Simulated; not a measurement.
**How far is this Ta₃TiGe₈ from the hull?**

These are results of DFT PBE, scalar-relativistic, plane waves, PAW, not measurements. All cells share a 420 eV cutoff and Γ-centred k meshes spaced at most about 0.3 Å⁻¹ (about 0.25 or finer for metals, 2π included). No spin polarisation.

The zero of energy is the elements' standard structures at the same level; no fitted shifts are applied.

All energies are static (0 K, no zero-point motion). For metals, differences of a few meV/atom aren't resolved. These runs have no spin–orbit coupling, which can matter for Ta.

The competitors are the elements and 11 reference phases of this chemical system (from databases or known types, among them Ta3Ge, Ta5Ge3, TaGe2, TaTi, TaTi3, Ti3Ge, Ti5Ge3, Ti5Ge4), relaxed at the same level; other known phases may be missing.

The candidate was reached from: Ti/Ta ordered on a cell of TiGe2.

```cif
data_structure
_symmetry_space_group_name_H-M 'P 1'
_symmetry_Int_Tables_number 1
_cell_length_a 5.0625
_cell_length_b 5.0625
_cell_length_c 8.8814
_cell_angle_alpha 90.000
_cell_angle_beta 90.000
_cell_angle_gamma 120.052
_cell_volume 197.02
loop_
_atom_site_label
_atom_site_type_symbol
_atom_site_fract_x
_atom_site_fract_y
_atom_site_fract_z
_atom_site_occupancy
Ti1 Ti 0.50000 0.50000 0.00000 1
Ta1 Ta 0.00000 0.50000 0.74941 1
Ta2 Ta 0.50000 0.00000 0.25059 1
Ta3 Ta 0.00000 0.00000 0.50000 1
Ge1 Ge 0.83391 0.65929 0.24788 1
Ge2 Ge 0.34071 0.16609 0.75212 1
Ge3 Ge 0.16609 0.34071 0.24788 1
Ge4 Ge 0.65929 0.83391 0.75212 1
Ge5 Ge 0.66080 0.33920 0.50000 1
Ge6 Ge 0.15902 0.84098 0.00000 1
Ge7 Ge 0.33920 0.66080 0.50000 1
Ge8 Ge 0.84098 0.15902 0.00000 1
```

The lowest competing mixture at this composition:

```csv
phase,space group,source,share of atoms,ΔE_f (eV/atom)
TaGe2,P6_222 (No. 180),COD,0.7500,-0.222
TiGe2,Fddd (No. 70),COD,0.2500,-0.424
```

Q: What are the hull's energy here, the candidate's formation energy and its margin?

A: The hull lies at -0.273 eV/atom, the weighted sum of the last column. The candidate has -0.246 eV/atom, which is 27 meV/atom above it. The candidate matches no cell in the subsets of the Crystallography Open Database and the Materials Project at hand. Such a margin is small enough for a metastable phase. Whether it is a true minimum wasn't tested by phonons. It holds Ge–Ge chains (shortest 2.62 Å).
